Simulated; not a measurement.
A starting guess for TePt:

```yaml
crystal:
  lattice:
    - [3.39411, 0.00000, 0.00000]
    - [0.00000, 3.39411, 0.00000]
    - [0.00000, 0.00000, 3.39411]
  atoms:
    - { symbol: Pt, position: [0.00000, 0.00000, 0.00000] }
    - { symbol: Te, position: [0.50000, 0.50000, 0.50000] }
```

### Question
What pressure does DFT-r²SCAN with PAW potentials find here?

### Answer
4.5 GPa.

### Question
Cell and atoms are relaxed under the start's symmetry. What changes?

### Answer
The volume grows by 3.2 % and the energy changes by -8 meV/atom; space group Pm-3m. Structure at the end of this first relaxation, on a coarse k-mesh:
```yaml
crystal:
  lattice:
    - [3.42944, 0.00000, 0.00000]
    - [0.00000, 3.42944, 0.00000]
    - [0.00000, 0.00000, 3.42944]
  atoms:
    - { symbol: Pt, position: [0.00000, 0.00000, 0.00000] }
    - { symbol: Te, position: [0.50000, 0.50000, 0.50000] }
```

The start of the workflow was typed in or built on a structure type; neither database checked (COD, Materials Project) lists it. COD files the formula under space group No. 166, 194. Its standing as an ambient phase is unchecked. Symmetry was held in the r²SCAN relaxation; its stability against distortions is not shown here. No spin polarisation was allowed. Its formation energy is positive at this level, so the cell may be metastable or incomplete. Scalar-relativistic: spin–orbit coupling is off unless named, which matters more the heavier the elements.

Potentials: the later of the program's two PAW sets.
